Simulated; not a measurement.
AlAs:
```yaml
crystal:
  lattice:
    - [4.00571, 0.00000, 0.00000]
    - [-2.00285, 3.46904, 0.00000]
    - [0.00000, 0.00000, 6.58785]
  atoms:
    - { symbol: Al, position: [0.66667, 0.33333, 0.99977] }
    - { symbol: Al, position: [0.33333, 0.66667, 0.49977] }
    - { symbol: As, position: [0.66667, 0.33333, 0.62543] }
    - { symbol: As, position: [0.33333, 0.66667, 0.12543] }
```

Relaxed with r²SCAN. Special points in fractions of this cell's reciprocal vectors: Γ (0.000, 0.000, 0.000); M (0.500, 0.000, 0.000); K (0.333, 0.333, 0.000); A (0.000, 0.000, 0.500); L (0.500, 0.000, 0.500); H (0.333, 0.333, 0.500).

Task: List the band energies nearest the valence-band maximum at these points for r²SCAN (plane waves, PAW).

Result: In eV from the valence-band maximum; about four levels below and three above (degenerate sets whole), none deeper than 8.9 eV; points with the same levels are listed once.

```tsv
k	below	above
Γ	-1.00 -1.00 -0.14 0.00 0.00	2.29 2.64 4.40 4.40
M	-3.63 -2.31 -2.09 -0.94	2.13 3.49 4.19
K	-4.16 -2.69 -2.69 -2.53	2.51 6.37 6.37
A	-0.55 -0.55 -0.55 -0.55	3.08 3.08 4.99 4.99 4.99 4.99
L	-1.79 -1.79 -1.74 -1.74	2.35 2.35 3.54 3.54
H	-3.51 -3.51 -1.36 -1.36	3.16 3.16 5.01 5.01
```

Space group P6_3mc (wurtzite). The cell is a constructed one: a structure type filled with these elements; the Crystallography Open Database copy checked does not list it. It is not the phase usual at ambient conditions (space group No. 216). Symmetry was held in the r²SCAN relaxation; whether a distortion lowers the energy is not shown. Scalar-relativistic: spin–orbit coupling is off unless named, which matters more the heavier the elements.

Potentials: the later of the program's two PAW sets.
